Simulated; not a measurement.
**Is this La2MoF stable against decomposition?**

Theory: DFT PBE, scalar-relativistic, plane waves, PAW. All cells share a 420 eV cutoff and Γ-centred k meshes spaced at most about 0.3 Å⁻¹ (about 0.25 or finer for metals, 2π included). No spin polarisation.

Formation energies are uncorrected and refer to the elements' standard structures at the same level (F₂ as a molecule).

All energies are static (0 K, no zero-point motion). In La2MoF P4/mmm an odd number of electrons in the primitive cell allows no gap without spin; a larger cell or a magnetic state could open one.

The competitors are the elements and 4 reference phases of this chemical system (from databases or known types: LaF3, MoF3, MoF5, MoF6), relaxed at the same level; other known phases may be missing.

The candidate was reached from: TiAgHg2 type (P4/mmm).

```
La Mo F
1.0
     5.15591    0.00000    0.00000
     0.00000    5.15591    0.00000
     0.00000    0.00000    3.32072
La Mo F
2 1 1
Direct
  0.00000 0.50000 0.50000
  0.50000 0.00000 0.50000
  0.00000 0.00000 0.00000
  0.50000 0.50000 0.00000
```

Q: Into what would it decompose?

A: Its formation energy is -0.627 eV/atom. The lowest competing mixture at this composition is this:

| phase | space group | source | share of atoms | ΔE_f (eV/atom) |
| --- | --- | --- | --- | --- |
| La | - | element | 0.4167 | 0.000 |
| Mo | - | element | 0.2500 | 0.000 |
| LaF3 | P-3c1 (No. 165) | Materials Project | 0.3333 | -4.139 |

The mixture lies at -1.380 eV/atom, and the candidate lies 0.75 eV/atom above it. The candidate matches no cell in the subsets of the Crystallography Open Database and the Materials Project at hand. A phase this far over the hull is unlikely to be made.
